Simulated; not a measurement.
A starting guess for V:

```xyz
1
Lattice="-1.5100 1.5100 1.5100 1.5100 -1.5100 1.5100 1.5100 1.5100 -1.5100" Properties=species:S:1:pos:R:3 pbc="T T T"
V      0.0000     0.0000     0.0000
```
Starting moments (μB, in the order of the atoms V): 2.0.

Problem. What pressure does DFT-PBE+D3(BJ) with PAW potentials find here?

Solution. -12.3 GPa.

Problem. Cell and atoms are relaxed under the start's symmetry. What changes?

Solution. The volume shrinks by 6.8 % and the energy changes by -38 meV/atom; space group Im-3m. Structure at the end of this first relaxation, on a 15×15×15 k-mesh:
```xyz
1
Lattice="-1.4751 1.4751 1.4751 1.4751 -1.4751 1.4751 1.4751 1.4751 -1.4751" Properties=species:S:1:pos:R:3 pbc="T T T"
V      0.0000     0.0000     0.0000
```

The cell was relaxed with PBE+D3(BJ) under the symmetry of its start. The workflow began spin-polarised and lost its moments. The pairwise dispersion correction was not fitted to metals.

Potentials: the earlier of the program's two PAW sets.
